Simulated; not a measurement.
## Computed properties of GaN

GaN:
```yaml
crystal:
  lattice:
    - [2.94047, 0.00000, 0.00000]
    - [-1.47024, 2.54653, 0.00000]
    - [0.00000, 0.00000, 2.65452]
  atoms:
    - { symbol: Ga, position: [0.00000, 0.00000, 0.00000] }
    - { symbol: N, position: [0.66667, 0.33333, 0.50000] }
```

Space group P-6m2 (No. 187); conventional cell a = 2.940 Å, b = 2.940 Å, c = 2.655 Å, α = 90.00°, β = 90.00°, γ = 120.00°.

Method: PBEsol (plane waves, PAW). Geometry: relaxed at this level of theory. Other levels are named where they apply.

### Cell and energy

- Volume per atom = 9.94 Å³
- Density = 6.99 g/cm³
- Formation energy from the elements (no fitted shifts) = 0.34 eV/atom

### Electronic structure

- Electronic character = metallic (no gap)
- Density of states at the Fermi level = 0.26 states/eV per atom (mean over ±0.08 eV)
- Gap with spin–orbit coupling = none (metallic)

### Mechanics

* **Bulk modulus (Birch–Murnaghan fit)**: 190 GPa
* **Pressure derivative B′**: 4.8

### Phonons

- Highest zone-centre frequency = 303 cm⁻¹
- Zone-centre stability = unstable, softest mode 86i cm⁻¹

A made-up cell: these elements were put on the sites of a structure type; neither database checked (COD, Materials Project) lists it. It is not the phase usual at ambient conditions (space group No. 186, 216). Symmetry was held in the PBEsol relaxation. As this level gives no gap, phonon frequencies hold no LO–TO term and depend on the k-mesh and smearing (Fermi–Dirac, 0.1 eV here). The references are the lowest solids computed at this level, not always the standard phases (solids in place of the gases). Spin–orbit coupling is left out wherever it is not named.

Potentials: the earlier of the program's two PAW sets. The files were generated under PBE; for other functionals the program regenerates the frozen cores, and for LDA and PBEsol the local potential too.
